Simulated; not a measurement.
Formation energies in the Mg–Sr system, lowest calculated structure of each composition. These are r2SCAN (plane waves to 500 eV, PAW, scalar-relativistic) values and carry that method's errors. Element references, the lowest calculated here: Mg (P6₃/mmc), Sr (Fmmm, a very slightly distorted fcc cell). SrMg2 and SrMg3 are hypothetical ordered cells; the known SrMg2, a hexagonal Laves phase, was not calculated.

```tsv
phase	x(Sr)	space group	E_f (eV/atom)
Mg	0.000	P6₃/mmc	0.00
SrMg3	0.250	Pm-3m	0.06
SrMg2	0.333	I4/mmm	-0.02
SrMg	0.500	Pm-3m	-0.05
Sr	1.000	Fmmm	0.00
```

### Question
Construct the convex hull: which compounds lie on it, and how far above it is SrMg3?

### Answer
On the hull: SrMg. The SrMg3 cell is 0.08 eV/atom above. The SrMg2 cell has a negative formation energy but still lies slightly above the line from Mg to SrMg. For SrMg2 and SrMg3 a lower structure may exist, so this places only the cells calculated here, not the compositions.

This is the hull of the energies calculated here, no anion corrections; phases that were not calculated are missing from it. Values are rounded to 0.01 eV/atom. Not shown to be the ambient phase of their composition (a lower form may be missing, and a cell relaxed within its start's symmetry can be a saddle point): SrMg2 (I4/mmm), SrMg3 (Pm-3m). The compounds carry no spin polarisation.
